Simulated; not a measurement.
Ca₃PN (anti-perovskite)

```
CELL_PARAMETERS angstrom
      4.69929     0.00000     0.00000
      0.00000     4.69929     0.00000
      0.00000     0.00000     4.69929
ATOMIC_POSITIONS crystal
  Ca 0.50000 0.00000 0.50000
  Ca 0.00000 0.50000 0.50000
  Ca 0.50000 0.50000 0.00000
  P  0.00000 0.00000 0.00000
  N  0.50000 0.50000 0.50000
```

Grid over V/V₀ and (c/a)/(c/a)₀, subscript 0 meaning the relaxed cell; the conventional c axis lies along z; no internal relaxation.

These are r2SCAN (plane waves to 500 eV, PAW, scalar-relativistic) values and carry that method's errors. k mesh 7×7×7 (Γ-centred), Fermi-Dirac smearing 0.05 eV. The energy includes the smearing's −TS. Ca3PN was relaxed with its symmetry unable to fall.

Changes of ΔE (eV/atom) from the point V/V₀ = 1.000, (c/a)/(c/a)₀ = 1.000 when one coordinate moves alone (two changes are said to add if the coupling is within 5 % of the smaller one, nearly so within 20 %):

```tsv
point	change
V/V₀ = 1.000, (c/a)/(c/a)₀ = 0.960	0.01030
V/V₀ = 1.000, (c/a)/(c/a)₀ = 0.980	0.00248
V/V₀ = 0.920, (c/a)/(c/a)₀ = 1.000	0.03264
V/V₀ = 0.960, (c/a)/(c/a)₀ = 1.000	0.00758
V/V₀ = 1.040, (c/a)/(c/a)₀ = 1.000	0.00668
V/V₀ = 1.080, (c/a)/(c/a)₀ = 1.000	0.02501
V/V₀ = 1.000, (c/a)/(c/a)₀ = 1.020	0.00231
V/V₀ = 1.000, (c/a)/(c/a)₀ = 1.040	0.00894
```

**Question.** What is the change at V/V₀ = 0.960, (c/a)/(c/a)₀ = 1.040, where both move, and how far is it from the sum?

**Answer.** The sum of the single changes is 0.00758 + (0.00894) = 0.01652; the calculation gives 0.01740, so the coupling contributes 0.00088 (under 20 % of the smaller single change, nearly additive).

**Question.** What is the change at V/V₀ = 0.920, (c/a)/(c/a)₀ = 1.040, where both move, and how far is it from the sum?

**Answer.** The sum of the single changes is 0.03264 + (0.00894) = 0.04158; the calculation gives 0.04344, so the coupling contributes 0.00186 (over 20 % of the smaller single change, not additive).

(A scan under strain: stresses follow from slopes of the energy per volume, elastic moduli from its curvatures.)
